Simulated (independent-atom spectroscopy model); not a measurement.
Microprobe k-ratios of GdSF

Material: GdSF, density 6.884 g/cm³ (from a cell in the Crystallography Open Database). Simulated microprobe data: single-scattering Monte Carlo (8000 tracks, Dirac elastic cross sections, Joy-Luo stopping), k-ratios against notional pure-element standards, absorption on the way out, no fluorescence or Coster-Kronig feeding. H to Be give no line. Absorption of lines under 1 keV comes from tables that are poor there, so their k-ratios are uncertain by tens of per cent; lines near an edge of the matrix are ill-defined too.

Beam 25 keV at normal incidence, take-off angle 40°.

```
 line  mass share (%)  k-ratio  k / mass fraction  escaping fraction  mean depth (nm)
Gd Lα            75.5    0.701               0.93               0.90              510
 S Kα            15.4   0.0840               0.55               0.39              590
 F Kα             9.1   0.0385               0.42               0.17              640
```

Run: 1.2 s of CPU time on 1 thread of Intel(R) Xeon(R) Processor @ 2.60GHz (shared host), peak memory 0.87 GiB. The time includes the standards where they had not yet been cached.
